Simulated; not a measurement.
Polymorphs of NaMnAl

Level of theory: DFT PBE, scalar-relativistic, plane waves, PAW. Settings: cutoff 420 eV, Γ-centred meshes spaced at most about 0.3 Å⁻¹, and about 0.25 Å⁻¹ or finer for metals (2π included), Gaussian smearing. Spin is collinear.

Energies over the elements count from the elements' standard structures at the same level, with no fitted energy shifts.

These are static total energies at zero pressure. The comparison covers the computed candidates alone. The magnetic state reached may not be the lowest.

Invented guesses were relaxed alike, and ends that match in structure, energy and magnetic state were merged. ΔE counts from the first row. Coordination counts all near atoms (those within 1.25 times the shortest distance at each site; a plus sign parts nearer from farther groups). The ends were matched against large subsets of the Crystallography Open Database and the Materials Project, so a missing match doesn't prove that a structure is unreported.

```csv
#,reached from,type and space group,atoms,Å³/atom,coordination,ΔE (meV/atom),gap on mesh (eV),moments,in databases
1,BaAgAs type (P6_3/mmc),P6_3/mmc (No. 194),6,18.1,"Na 2+12, Mn 5+6, Al 5+6",0,0.00,"parallel, 3.4 μB, with smaller opposite ones on Al",no match
2,LiInPt type (P-6m2),P-6m2 (No. 187),3,18.2,"Na 5+6, Mn 2+12, Al 5+6",80,0.00,"parallel, 3.7 μB",no match
3,NaBeSb type (P6_3/mmc),P6_3/mmc (No. 194),6,18.6,"Na 11, Mn 11, Al 14",199,0.00,"parallel, 3.9 μB, with smaller opposite ones on Al",no match
4,random cell,P4/mmm (No. 123),3,29.8,"Na 4, Mn 2, Al 2+4",603,0.00,"parallel, 4.0 μB",no match
```

The lowest: Space group P6_3/mmc (No. 194), hexagonal, a = 4.841 Å, c = 5.351 Å. Na is surrounded by 2 Na at 2.68 Å, 6 Al at 3.10 Å and 6 Mn at 3.10 Å; Mn has 5 Al at 2.68–2.80 Å and 6 Na at 3.10 Å; Al is surrounded by 5 Mn at 2.68–2.80 Å and 6 Na at 3.10 Å. Its energy over the elements is +0.37 eV/atom. It can't be a ground state, since the elements alone are lower. An observed structure of this formula, if there is one, may be missing.

```cif
data_structure
_symmetry_space_group_name_H-M 'P6_3/mmc'
_symmetry_Int_Tables_number 194
_cell_length_a 4.8414
_cell_length_b 4.8414
_cell_length_c 5.3512
_cell_angle_alpha 90.000
_cell_angle_beta 90.000
_cell_angle_gamma 120.000
_cell_volume 108.62
loop_
_atom_site_label
_atom_site_type_symbol
_atom_site_symmetry_multiplicity
_atom_site_Wyckoff_symbol
_atom_site_fract_x
_atom_site_fract_y
_atom_site_fract_z
_atom_site_occupancy
Na1 Na 2 a 0.00000 0.00000 0.50000 1
Mn1 Mn 2 c 0.66667 0.33333 0.75000 1
Al1 Al 2 d 0.33333 0.66667 0.75000 1
```

The second: Space group P-6m2 (No. 187), hexagonal, a = 4.817 Å, c = 2.721 Å. Na has 2 Na at 2.72 Å, 3 Al at 2.78 Å and 6 Mn at 3.10 Å; Al has 2 Al at 2.72 Å, 3 Na at 2.78 Å and 6 Mn at 3.10 Å; around Mn lie 2 Mn at 2.72 Å, 6 Al at 3.10 Å and 6 Na at 3.10 Å. Counting all near atoms, the first has Na 2+12, Mn 5+6, Al 5+6 and the second has Na 5+6, Mn 2+12, Al 5+6. Cells relaxed within their symmetry can be saddle points.

```xyz
3
Lattice="4.8173 0.0000 0.0000 -2.4086 4.1719 0.0000 0.0000 0.0000 2.7206" Properties=species:S:1:pos:R:3 pbc="T T T"
Na    0.0000    0.0000    0.0000
Al    2.4086    1.3906    0.0000
Mn    0.0000    2.7812    1.3603
```

Some candidate types were left out of the draw beforehand, so a known form may be missing.
